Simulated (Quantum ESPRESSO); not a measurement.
Field gradients of CsPbCl$_{3}$ from the PAW reconstruction of the field gradient on a scalar-relativistic PBE ground state (a modified build of Quantum ESPRESSO, JTH datasets). The input of pw.x:

```
&CONTROL
  calculation = 'scf'
  prefix = 'x'
  pseudo_dir = './pseudo'
  outdir = './out'
  tprnfor = .true.
/
&SYSTEM
  ibrav = 0
  nat = 10
  ntyp = 3
  ecutwfc = 50
  ecutrho = 200
  occupations = 'fixed'
  nbnd = 48
/
&ELECTRONS
  conv_thr = 1e-11
/
ATOMIC_SPECIES
Cs 132.905 Cs.GGA_PBE-JTH.UPF
Pb 207.200 Pb.GGA_PBE-JTH.UPF
Cl 35.450 Cl.GGA_PBE-JTH.UPF
CELL_PARAMETERS angstrom
    5.755280000000     0.000000000000     0.000000000000
    0.000000000000     5.569070000000     5.568610000000
    0.000000000000    -5.569070000000     5.568610000000
ATOMIC_POSITIONS crystal
Cs     0.500000000000     0.507440000000     0.507440000000
Cs     0.500000000000     0.005710000000     0.005710000000
Pb     0.000000000000     0.507080000000     0.007320000000
Pb     0.000000000000     0.007320000000     0.507080000000
Cl     0.000000000000     0.197970000000     0.816390000000
Cl     0.000000000000     0.816390000000     0.197970000000
Cl     0.500000000000     0.006980000000     0.507840000000
Cl     0.500000000000     0.507840000000     0.006980000000
Cl     0.000000000000     0.698720000000     0.698720000000
Cl     0.000000000000     0.316570000000     0.316570000000
K_POINTS automatic
4 3 3 0 0 0
```
The geometry is a computed Materials Project entry, not a measured one. It is CsPbCl3 in Amm2; whether this form has been observed was not checked. Stability against distortions was not tested.

Vzz is the sum of three terms, each taken along its main axis: the smooth valence density, the ions (nucleus and frozen core) with the augmentation charges of all other spheres, and the all-electron minus smooth density in the atom's own sphere. The split hangs on the datasets.  Cores are frozen. Against all-electron runs on small test molecules, this scheme's |Vzz| missed by −3 to −9 % on Cl. Cs, Pb had no test against all-electron runs. Spin–orbit coupling is left out, a limit on Cs, Pb.

```json
[
 {"site": "Cs1 (atom 1)", "smooth valence density": "0.035", "ions and other spheres": "-0.034", "own sphere": "?", "Vzz (a.u.)": "?"},
 {"site": "Cs2 (atom 2)", "smooth valence density": "0.035", "ions and other spheres": "-0.034", "own sphere": "?", "Vzz (a.u.)": "?"},
 {"site": "Pb (atoms 3, 4)", "smooth valence density": "0.009", "ions and other spheres": "-0.009", "own sphere": "?", "Vzz (a.u.)": "?"},
 {"site": "Cl1 (atoms 5, 6)", "smooth valence density": "-0.041", "ions and other spheres": "0.109", "own sphere": "?", "Vzz (a.u.)": "?"},
 {"site": "Cl2 (atoms 7, 8)", "smooth valence density": "-0.060", "ions and other spheres": "0.129", "own sphere": "?", "Vzz (a.u.)": "?"},
 {"site": "Cl3 (atom 9)", "smooth valence density": "-0.041", "ions and other spheres": "0.109", "own sphere": "?", "Vzz (a.u.)": "?"},
 {"site": "Cl4 (atom 10)", "smooth valence density": "-0.042", "ions and other spheres": "0.110", "own sphere": "?", "Vzz (a.u.)": "?"}
]
```

Question: Fill in the missing entries.

Answer: 
- Cs1 (atom 1), own sphere: 0.555
- Cs1 (atom 1), Vzz (a.u.): 0.557
- Cs2 (atom 2), own sphere: 0.558
- Cs2 (atom 2), Vzz (a.u.): 0.559
- Pb (atoms 3, 4), own sphere: 0.239
- Pb (atoms 3, 4), Vzz (a.u.): 0.239
- Cl1 (atoms 5, 6), own sphere: 0.807
- Cl1 (atoms 5, 6), Vzz (a.u.): 0.875
- Cl2 (atoms 7, 8), own sphere: 0.824
- Cl2 (atoms 7, 8), Vzz (a.u.): 0.893
- Cl3 (atom 9), own sphere: 0.809
- Cl3 (atom 9), Vzz (a.u.): 0.877
- Cl4 (atom 10), own sphere: 0.808
- Cl4 (atom 10), Vzz (a.u.): 0.876
